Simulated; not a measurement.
A starting guess for PtS:

```
CELL_PARAMETERS angstrom
      3.64403     0.00000     0.00000
     -1.82201     3.15582     0.00000
      0.00000     0.00000     5.66962
ATOMIC_POSITIONS crystal
  Pt 0.00000 0.00000 0.00000
  Pt 0.00000 0.00000 0.50000
  S  0.33333 0.66667 0.25000
  S  0.66667 0.33333 0.75000
```

Problem. What pressure does plane-wave PAW PBEsol find here?

Solution. -2.0 GPa.

Problem. Cell and atoms are relaxed under the start's symmetry. What changes?

Solution. The volume shrinks by 0.6 % and the energy changes by -12 meV/atom; space group P6_3/mmc. Structure at the end of this first relaxation, on a coarse k-mesh:
```
CELL_PARAMETERS angstrom
      3.70189     0.00000     0.00000
     -1.85094     3.20593     0.00000
      0.00000     0.00000     5.46131
ATOMIC_POSITIONS crystal
  Pt 0.00000 0.00000 0.00000
  Pt 0.00000 0.00000 0.50000
  S  0.33333 0.66667 0.25000
  S  0.66667 0.33333 0.75000
```

The start of the workflow was typed in or built on a structure type; neither database checked (COD, Materials Project) lists it. COD files the formula under space group No. 131. Whether it is the stable phase at ambient conditions was not checked. Symmetry was held in the PBEsol relaxation; whether a distortion lowers the energy is not shown. No spin polarisation was allowed. Scalar-relativistic: spin–orbit coupling is off unless named, which matters more the heavier the elements.

Potentials: the earlier of the program's two PAW sets. The files were generated under PBE; for other functionals the program regenerates the frozen cores, and for LDA and PBEsol the local potential too.
